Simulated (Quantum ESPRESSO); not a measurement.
**Kohn-Sham bands of CsICl₂ (R-3m)**

```yaml
crystal:
  lattice:
    - [3.18372, 1.83812, 4.14586]
    - [-3.18372, 1.83812, 4.14586]
    - [0.00000, -3.67625, 4.14586]
  atoms:
    - { symbol: Cs, position: [0.00000, 0.00000, 0.00000] }
    - { symbol: I, position: [0.50000, 0.50000, 0.50000] }
    - { symbol: Cl, position: [0.70555, 0.70555, 0.70555] }
    - { symbol: Cl, position: [0.29445, 0.29445, 0.29445] }
```

Cell from Materials Project (mp-22990), symmetrised, no further relaxation. COD (Crystallography Open Database) has an entry of this formula and space group (matched by these alone). Level: PBEsol, spinors with spin-orbit coupling; pw.x of Quantum ESPRESSO at 56 Ry with PseudoDojo potentials, 6×6×6 k-points, Wannier90. Density: 6×6×6 mesh, cold smearing 0.01 Ry.

List the Kohn-Sham levels between −8 and 5.0 eV relative to the valence-band maximum at the high-symmetry points, as a band run of pw.x on that density gives them (levels within 2 meV counted together).


```csv
point,k (reciprocal lattice),levels (eV)
Γ,0.000 0.000 0.000,"-6.56 (×2), -6.54 (×2), -4.79 (×2), -2.56 (×2), -2.48 (×2), -2.27 (×2), -2.14 (×2), -1.73 (×2), -1.18 (×2), -0.80 (×2), 2.53 (×2), 4.51 (×2)"
T,0.500 0.500 0.500,"-6.60 (×2), -6.59 (×2), -4.60 (×2), -3.35 (×2), -3.12 (×2), -1.77 (×2), -1.61 (×2), -1.49 (×2), -0.53 (×2), 0.00 (×2), 2.23 (×2)"
H_2,0.702 0.298 0.500,"-6.62 (×2), -6.57 (×2), -4.67 (×2), -3.16 (×2), -2.75 (×2), -1.90 (×2), -1.82 (×2), -1.55 (×2), -0.68 (×2), -0.14 (×2), 2.22 (×2)"
H_0,0.500 -0.298 0.298,"-6.62 (×2), -6.57 (×2), -4.67 (×2), -3.16 (×2), -2.75 (×2), -1.90 (×2), -1.82 (×2), -1.55 (×2), -0.68 (×2), -0.14 (×2), 2.22 (×2)"
L,0.500 0.000 0.000,"-6.57 (×2), -6.52 (×2), -4.81 (×2), -3.07 (×2), -2.30 (×2), -1.96 (×2), -1.94 (×2), -1.76 (×2), -1.32 (×2), -0.33 (×2), 2.21 (×2)"
S_0,0.399 -0.399 0.000,"-6.65 (×2), -6.56 (×2), -4.62 (×2), -3.17 (×2), -2.30 (×2), -2.17 (×2), -1.97 (×2), -1.52 (×2), -0.94 (×2), -0.16 (×2), 2.35 (×2)"
S_2,0.601 0.000 0.399,"-6.65 (×2), -6.56 (×2), -4.62 (×2), -3.17 (×2), -2.30 (×2), -2.17 (×2), -1.97 (×2), -1.52 (×2), -0.94 (×2), -0.16 (×2), 2.35 (×2)"
F,0.500 0.000 0.500,"-6.69 (×2), -6.56 (×2), -4.59 (×2), -3.07 (×2), -2.34 (×2), -2.24 (×2), -1.93 (×2), -1.55 (×2), -0.91 (×2), -0.07 (×2), 2.35 (×2)"
```
